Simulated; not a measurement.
Relaxed candidate structures of Sn:

A. P6₃/mmc (No. 194), hP4; a = b = 5.024 Å, c = 5.920 Å, α = β = 90.00°, γ = 120.00°; Sn 2b (0.000, 0.000, 0.250); Sn 2d (0.667, 0.333, 0.250)

B. Im-3m (No. 229), cI6; a = b = c = 5.8720 Å, α = β = γ = 90.00°; Sn 6b (0.000, 0.000, 0.500)

C. I4/mmm (No. 139), tI2, AFLOW prototype A_tI2_139_a (A_a); a = b = 3.922 Å, c = 3.417 Å, α = β = γ = 90.00°; Sn 2a (0.000, 0.000, 0.000)

D. P6/mmm (No. 191), hP1, AFLOW prototype A_hP1_191_a (A_f, as in Sn); a = b = 3.204 Å, c = 3.027 Å, α = β = 90.00°, γ = 120.00°; Sn 1a (0.000, 0.000, 0.000)

Question: Rank these by energy per atom (lowest first), as PBEsol (plane waves to 420 eV, PAW, scalar-relativistic) gives it.

Answer: D (reference), C (+0.02 eV/atom), A (+0.31 eV/atom), B (+0.42 eV/atom)

The lowest structure calculated, I4₁/amd, tI4, AFLOW prototype A_tI4_141_a (A5, as in Sn), is not among these; it lies under 0.01 eV/atom below the lowest of them. Probably no minimum, since a slightly shaken restart fell lower: P6₃/mmc, hP4 (by 0.31 eV/atom, to Cmmm); Im-3m, cI6 (by 0.40 eV/atom, to C2/m). 3 runs with a doubtful electronic state, a coarser numerical grid, an end not at rest or a source that can't be used are left out. Each run could gain symmetry but not lose that of its start, so entries can be saddle points. All of these are generated cells (placed on structure types, drawn at random, substituted or restacked) that were not matched to a known phase here. Static energies at zero pressure. No spin polarisation in the result.
